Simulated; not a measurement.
# RaTe in the antiNiAs structure

Level of theory: DFT, PBEsol, scalar-relativistic, no spin polarisation; plane waves to 600 eV with PAW datasets, Γ-centred 6×6×4 mesh, 0.05 eV Gaussian smearing. The datasets are the program's generated set soft_2.

```cif
data_structure
_symmetry_space_group_name_H-M 'P6_3/mmc'
_symmetry_Int_Tables_number 194
_cell_length_a 4.8935
_cell_length_b 4.8935
_cell_length_c 8.6767
_cell_angle_alpha 90.000
_cell_angle_beta 90.000
_cell_angle_gamma 120.000
_cell_volume 179.94
loop_
_atom_site_label
_atom_site_type_symbol
_atom_site_symmetry_multiplicity
_atom_site_Wyckoff_symbol
_atom_site_fract_x
_atom_site_fract_y
_atom_site_fract_z
_atom_site_occupancy
Ra1 Ra 2 c 0.33333 0.66667 0.25000 1
Te1 Te 2 a 0.00000 0.00000 0.00000 1
```

This is a trial structure: the heavier alkaline earths' oxides and chalcogenides take the rock-salt structure.

Q: Which orbitals make up the states within about 0.6 eV of the valence edge?

A: Te 5p 98 % (shares among the projected shells); the gap is 1.41 eV. The projected shells catch only 16 % of the states at the conduction edge, which lie mostly on empty orbitals that aren't projected.

Density of states (tetrahedra, averaged over 0.3 eV; states/eV per cell of 4 atoms; energy in eV from the Fermi level):

| E (eV) | DOS |
| --- | --- |
| -3.70 | 0.0 |
| -3.40 | 0.4 |
| -3.10 | 2.4 |
| -2.80 | 3.9 |
| -2.50 | 5.4 |
| -2.20 | 4.9 |
| -1.90 | 7.9 |
| -1.60 | 10.9 |
| -1.30 | 2.8 |
| -1.00 | 1.3 |
| -0.70 | 0.0 |
| -0.40 | 0.0 |
| -0.10 | 0.0 |
| 0.20 | 0.0 |
| 0.50 | 0.0 |
| 0.80 | 0.4 |
| 1.10 | 2.1 |
| 1.40 | 2.5 |
| 1.70 | 2.4 |
| 2.00 | 3.1 |
| 2.30 | 2.6 |
| 2.60 | 3.1 |
| 2.90 | 3.5 |
| 3.20 | 5.8 |
| 3.50 | 6.3 |
| 3.80 | 6.6 |
| 4.10 | 7.3 |

Formal charges Ra²⁺, Te²⁻ balance and leave closed shells on every ion, so a band insulator is expected, and the gap is 1.41 eV.

Kohn–Sham gaps of semilocal functionals lie under measured ones, often by a third or more. For elements this heavy, spin–orbit coupling would shift levels and gaps; it isn't included here.

Time and hardware: the PBEsol single point behind this (4 atoms in its input) needed 56 s of wall time on 4 threads (processor not recorded). The command was `dft run input.yaml --threads 4 --pin off --max-ram 4096MiB --backend cpu --events-out ev --progress --plain --runs-dir out`. The program was a development build.
